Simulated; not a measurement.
An unnamed-code run. Input:

Unnamed-code input:
```yaml
crystal:
  lattice:
    - [6.1671571791, 0.0, 0.0]
    - [0.0, 3.7341920268, 0.0]
    - [0.0, 0.0, 7.0801938646]
  atoms:
    - { symbol: Ti, position: [0.4823781474, 0.75, 0.3156686022] }
    - { symbol: Ti, position: [0.5176218526, 0.25, 0.6843313978] }
    - { symbol: Ti, position: [0.0176218526, 0.25, 0.8156686022] }
    - { symbol: Ti, position: [0.9823781474, 0.75, 0.1843313978] }
    - { symbol: Si, position: [0.2686729288, 0.25, 0.1150503616] }
    - { symbol: Si, position: [0.7313270712, 0.75, 0.8849496384] }
    - { symbol: Si, position: [0.2313270712, 0.75, 0.6150503616] }
    - { symbol: Si, position: [0.7686729288, 0.25, 0.3849496384] }
    - { symbol: Cu, position: [0.6557475133, 0.25, 0.0686299644] }
    - { symbol: Cu, position: [0.3442524867, 0.75, 0.9313700356] }
    - { symbol: Cu, position: [0.8442524867, 0.75, 0.5686299644] }
    - { symbol: Cu, position: [0.1557475133, 0.25, 0.4313700356] }
kpoints:
  mp_grid: { grid: [7, 11, 6] }
  band_path:
    path:
      - [[0.0, 0.0, 0.0], [0.5, 0.0, 0.0], [0.5, 0.5, 0.0], [0.0, 0.5, 0.0], [0.0, 0.0, 0.0], [0.0, 0.0, 0.5], [0.5, 0.0, 0.5], [0.5, 0.5, 0.5], [0.0, 0.5, 0.5], [0.0, 0.0, 0.5]]  # Γ-X-S-Y-Γ-Z-U-R-T-Z
      - [[0.5, 0.0, 0.0], [0.5, 0.0, 0.5]]  # X-U
      - [[0.0, 0.5, 0.0], [0.0, 0.5, 0.5]]  # Y-T
      - [[0.5, 0.5, 0.0], [0.5, 0.5, 0.5]]  # S-R
    npoints: 9
hamiltonian:
  xc: r2scan
  pseudopotentials: { kind: paw }
scf:
  n_extra_bands: 24
  convergence: { dr2_threshold: 0.0000000001 }
  occupations: { method: gaussian, width: 0.05 }
checkpoint: { write: metal.run }
output:
  forces: true
  stress: true
  eigenvalues: true
  cutoff_correction: 700 eV
  dos:
    e_range: [-15.0, 12.0]
    de: 0.05
    nscf_kmesh: { grid: [10, 17, 9] }
    projected: { site_lists: { cell: [Cu, Si, Ti] } }
```

Output (shortened):

```
Pseudopotentials: kind: paw
Pseudopotential: Ti, paw, valence charge 12
Pseudopotential: Si, paw, valence charge 4
Pseudopotential: Cu, paw, valence charge 19
Functional definition: r2SCAN
Crystal: 12 atoms, lattice volume = 163.052 Å³
Basis set: ecut = 500 eV, 4143 PW (Γ), exchange–correlation on 180×120×216 points (64 copies of the dense FFT grid, shifted against one another)
Bands: 94, of which v1, the nominal top of the filled ones, is band 70 counted from 1 (69 counted from 0)
Symmetry: 8 space group operations
Space group: Pnma (ITA 62), of the structure as read, at distance tolerance 5.5e-5 Å
k-points: 96 of 462
PAW frozen core: Ti, regenerated for the run's functional
PAW frozen core: Si, regenerated for the run's functional
PAW frozen core: Cu, regenerated for the run's functional
Initial wavefunctions: pseudopotential atomic-orbital guess
Eigensolver: davidson
Functional: x = r2scan, c = r2scan; τ floored in thin density (d = 2e-4 eV/Å³)
SCF iter   1: F=—  HF=-39105.699567 eV  |F-HF|=—  |Δ(HF+E_count)|=         —  Δρ=3.47e-2  dr2=1.88e0  dr2_τ=7.98e-2  ethr=1.77e-3  ⟨swp⟩=5.2  Hψ=31330  notcnv=0  defer=362
all-band conjugate gradients solve this SCF's bands
preconditioner: auto → Kerker (q_TF=auto, 2.660 Å⁻¹)
SCF iter   2: F=—  HF=-39105.796639 eV  |F-HF|=—  |Δ(HF+E_count)|=   9.71e-2  Δρ=2.84e-2  dr2=7.68e-1  dr2_τ=2.59e-2  ethr=1.34e-3  ⟨swp⟩=2.0  Hψ=14234  notcnv=0  defer=1549
SCF iter   3: F=—  HF=-39105.627219 eV  |F-HF|=—  |Δ(HF+E_count)|=   1.69e-1  Δρ=7.72e-3  dr2=1.14e-1  dr2_τ=6.08e-4  ethr=5.48e-4  ⟨swp⟩=2.0  Hψ=11491  notcnv=0  defer=1549
SCF iter   4: F=—  HF=-39105.614967 eV  |F-HF|=—  |Δ(HF+E_count)|=   1.23e-2  Δρ=2.04e-3  dr2=8.67e-3  dr2_τ=3.79e-4  ethr=8.13e-5  ⟨swp⟩=1.6  Hψ=10695  notcnv=0  defer=1558
SCF iter   5: F=—  HF=-39105.615956 eV  |F-HF|=—  |Δ(HF+E_count)|=   9.90e-4  Δρ=1.24e-3  dr2=1.53e-3  dr2_τ=4.07e-5  ethr=6.19e-6  ⟨swp⟩=2.0  Hψ=11732  notcnv=0  defer=1558
SCF iter   6: F=—  HF=-39105.616379 eV  |F-HF|=—  |Δ(HF+E_count)|=   4.23e-4  Δρ=1.38e-4  dr2=4.41e-5  dr2_τ=3.00e-6  ethr=1.09e-6  ⟨swp⟩=2.0  Hψ=11101  notcnv=0  defer=1558
SCF iter   7: F=—  HF=-39105.616409 eV  |F-HF|=—  |Δ(HF+E_count)|=   3.04e-5  Δρ=1.41e-4  dr2=2.99e-5  dr2_τ=2.36e-7  ethr=3.15e-8  ⟨swp⟩=2.0  Hψ=12641  notcnv=0  defer=1558
SCF iter   8: F=—  HF=-39105.616413 eV  |F-HF|=—  |Δ(HF+E_count)|=   3.30e-6  Δρ=1.97e-5  dr2=9.75e-7  dr2_τ=1.99e-8  ethr=2.14e-8  ⟨swp⟩=2.0  Hψ=10911  notcnv=0  defer=1558
SCF iter  13: F=-39105.616539 eV  HF=-39105.616539 eV  |F-HF|=1.46e-11  |Δ(HF+E_count)|=  4.37e-11  Δρ=8.19e-8  dr2=1.01e-11  dr2_τ=6.10e-13  ethr=1.00e-12  ⟨swp⟩=4.0  Hψ=23774  notcnv=0
SCF 1 converged in 13 iterations: F = -39105.616539 eV  dr2 = 1.01e-11
NSCF: frozen V_eff on 112 k-points
NSCF: frozen V_eff on 270 k-points
SCF converged after 13 iterations
Free energy (F): -39105.616539 eV
Harris-Foulkes:  -39105.616539 eV  (|F-HF|=1.46e-11)
Internal energy: -39105.608845 eV  (E = F + TS)
E sigma→0 (E₀):  -39105.612692 eV
Entropy (-TS):   -0.007694 eV (-0.641 meV/atom)
Estimated correction to a cutoff of 700 eV: -0.017993 eV
Fermi energy:    14.400886 eV
--- Per-component energies (eV) ---
  E_band       = -2305.663398
  E_kinetic    = 2461.431663
  E_local      = -23490.509338  (includes V_loc(G=0)·N_el)
  E_nonlocal   = 1684.238228
  E_hartree    = 10429.675217
  E_xc         = -926.144222
  E_vxc        = -1250.430480  (∫ρ·V_xc dr)
  E_paw        = -12994.522095  (= ΣΔE_a)
  E_vpaw       = -2652.204253  (= ΣTr[D̂ρ^β])
  E_aug_tail   = 0.001011  (compensation charges beyond the density's cutoff)
  E_vtau       = 82.459297  (kinetic-family band-sum trace: ∫τ·v_τ [+ j·A + Jᵃ·Aᵃ] dr)
  E_ewald      = -16267.255317
  E_core_change = -2.523992  (= ΣΔE_core)
  E_smearing   = -0.007694  (= −TS)
  E_closure    = 0.000000  (closes the sum)
  Σ components = -39105.616539   (vs F -39105.616539, Δ=0.00e0)
  [band-id]    e_kinetic+e_local+e_nonlocal+2·e_hartree+e_vxc+e_vpaw+e_augmentation_tail+e_vtau = -2305.663439   (vs E_band -2305.663398, Δ=-4.13e-5)
--- Forces (eV/Å), atoms counted from 1 ---
  atom   1  Ti    -0.00080683     0.00000000     0.00024625
  atom   2  Ti     0.00080683     0.00000000    -0.00024625
  atom   3  Ti     0.00080683     0.00000000     0.00024625
  atom   4  Ti    -0.00080683     0.00000000    -0.00024625
  atom   5  Si    -0.00088995     0.00000000    -0.00190621
  atom   6  Si     0.00088995     0.00000000     0.00190621
  atom   7  Si     0.00088995     0.00000000    -0.00190621
  atom   8  Si    -0.00088995     0.00000000     0.00190621
  atom   9  Cu    -0.00023991     0.00000000    -0.00127093
  atom  10  Cu     0.00023991     0.00000000     0.00127093
  atom  11  Cu     0.00023991     0.00000000    -0.00127093
  atom  12  Cu    -0.00023991     0.00000000     0.00127093
  max |Σ_I F_I| component: 9.54e-18 eV/Å
--- Stress (GPa, compression-positive) ---
        0.001688       0.000000       0.000000
        0.000000      -0.009755       0.000000
        0.000000       0.000000      -0.000398
  P = ⅓ Tr σ = -0.0028 GPa (-0.028 kbar)
  The stress holds the Pulay correction. Without it, at fixed plane waves, as pw.x and ABINIT print it: P = -0.0780 GPa
  The stress includes an estimate of the error left by incomplete SCF convergence (largest component 0.0000 GPa).
--- Band table (eV; the first three rows and the last of 96) ---
  k-point 0: bands = ["-103.1341", "-103.1341", "-103.1332", "-103.1332", "-58.9915", "-58.9913", "-58.9911", "-58.9910", "-58.9429", "-58.9429", "-58.9368", "-58.9368", "-58.8809", "-58.8809", "-58.8735", "-58.8734", "-44.9444", "-44.9315", "-44.9314", "-44.9188", "-20.2137", "-20.2060", "-20.1910", "-20.1851", "-20.1739", "-20.1561", "-20.1515", "-20.1346", "-20.1209", "-20.1084", "-20.0311", "-20.0206", "2.5686", "4.8196", "5.1362", "5.3279", "8.0462", "8.1147", "8.9261", "9.1374", "9.1718", "9.5152", "9.5175", "9.5429", "9.8262", "9.8380", "9.9489", "10.0065", "10.2245", "10.2507", "10.2920", "10.4231", "10.5028", "10.5107", "10.5945", "10.6632", "10.8418", "10.8535", "11.2052", "11.5311", "11.9949", "12.8552", "12.9765", "13.0288", "13.1813", "13.4421", "13.6774", "13.7910", "14.3691", "14.7789", "14.8834", "14.9766", "15.1227", "15.1309", "15.4005", "15.6842", "15.9953", "16.2023", "16.3589", "16.8020", "16.9635", "17.5973", "18.0646", "18.1696", "18.1915", "18.4480", "18.7095", "19.5685", "19.8585", "20.1833", "20.4280", "20.6396", "20.7174", "20.7681"]
  k-point 1: bands = ["-103.1341", "-103.1341", "-103.1332", "-103.1332", "-58.9915", "-58.9913", "-58.9911", "-58.9911", "-58.9429", "-58.9429", "-58.9368", "-58.9368", "-58.8809", "-58.8809", "-58.8735", "-58.8734", "-44.9440", "-44.9348", "-44.9282", "-44.9192", "-20.2129", "-20.2061", "-20.1902", "-20.1836", "-20.1757", "-20.1588", "-20.1497", "-20.1354", "-20.1196", "-20.1092", "-20.0304", "-20.0213", "2.6519", "4.3762", "5.3628", "5.4400", "7.9242", "8.4345", "8.9207", "9.0280", "9.1546", "9.4987", "9.5173", "9.5786", "9.7872", "9.8892", "9.9854", "9.9907", "10.2039", "10.2434", "10.2831", "10.4208", "10.4989", "10.5188", "10.6373", "10.6428", "10.8372", "10.9115", "11.2088", "11.3326", "12.2380", "12.8081", "12.9171", "12.9951", "13.0636", "13.5148", "13.6426", "13.8155", "14.1901", "14.7284", "14.8004", "14.8705", "15.2476", "15.3508", "15.4354", "15.6180", "16.0489", "16.3058", "16.3269", "16.7990", "16.9531", "17.5417", "17.8607", "18.0740", "18.1902", "18.5159", "18.7904", "19.6399", "20.0042", "20.1022", "20.5720", "20.6638", "20.7733", "21.2478"]
  k-point 2: bands = ["-103.1341", "-103.1341", "-103.1332", "-103.1332", "-58.9914", "-58.9914", "-58.9911", "-58.9911", "-58.9429", "-58.9429", "-58.9368", "-58.9368", "-58.8809", "-58.8809", "-58.8734", "-58.8734", "-44.9427", "-44.9379", "-44.9251", "-44.9205", "-20.2108", "-20.2069", "-20.1878", "-20.1798", "-20.1792", "-20.1652", "-20.1457", "-20.1378", "-20.1169", "-20.1113", "-20.0285", "-20.0232", "2.8970", "3.7998", "5.4568", "5.6092", "8.0429", "8.7477", "8.8466", "8.9610", "9.0806", "9.4325", "9.5281", "9.6769", "9.6963", "9.9104", "9.9994", "10.0942", "10.1885", "10.2243", "10.2538", "10.3326", "10.5201", "10.5756", "10.6164", "10.7170", "10.8200", "10.8790", "11.0373", "11.7392", "11.8696", "12.8185", "13.0434", "13.0692", "13.1549", "13.2031", "13.5326", "13.8193", "13.9255", "14.4555", "14.7135", "15.1847", "15.2337", "15.4431", "15.5170", "15.7392", "16.0061", "16.1439", "16.7020", "16.8710", "16.9508", "17.4530", "17.6219", "17.7234", "18.1600", "18.5928", "19.0799", "19.8606", "19.8978", "20.2280", "20.7129", "20.7957", "20.8960", "21.0739"]
  k-point 95: bands = ["-103.1337", "-103.1337", "-103.1336", "-103.1336", "-58.9912", "-58.9912", "-58.9912", "-58.9912", "-58.9409", "-58.9409", "-58.9400", "-58.9400", "-58.8774", "-58.8774", "-58.8764", "-58.8764", "-44.9314", "-44.9314", "-44.9281", "-44.9281", "-20.2258", "-20.2258", "-20.2215", "-20.2215", "-20.1502", "-20.1502", "-20.1422", "-20.1422", "-20.0933", "-20.0933", "-20.0688", "-20.0688", "5.2420", "5.2420", "5.5182", "5.5182", "7.9328", "7.9328", "8.2672", "8.2672", "9.6338", "9.6338", "9.6953", "9.6953", "9.9626", "9.9626", "10.0427", "10.0427", "10.2506", "10.2506", "10.3051", "10.3051", "10.4366", "10.4366", "10.5312", "10.5312", "10.7691", "10.7691", "10.8774", "10.8774", "11.9683", "11.9683", "12.1104", "12.1104", "12.9110", "12.9110", "13.0418", "13.0418", "13.9269", "13.9269", "14.2346", "14.2346", "15.8244", "15.8244", "15.9108", "15.9108", "16.4185", "16.4185", "16.4798", "16.4798", "17.4730", "17.4730", "17.6583", "17.6583", "18.1995", "18.1995", "18.3194", "18.3194", "19.3424", "19.3424", "19.7395", "19.7395", "20.3643", "20.3643"]
  band table: 94 of 94 bands, residual norms ≤ 1.0e-3 eV
```

Cost: roughly 9 core-minutes on shared cores.

The first step of the workflow began from a Materials Project structure, measured or hypothetical; the Crystallography Open Database copy checked does not list it. Whether it is the stable phase at ambient conditions was not checked. Symmetry was held in the r²SCAN relaxation; its stability against distortions is not shown here. No spin polarisation was allowed.

Potentials: the later of the program's two PAW sets.

The unnamed code is a plane-wave DFT program.
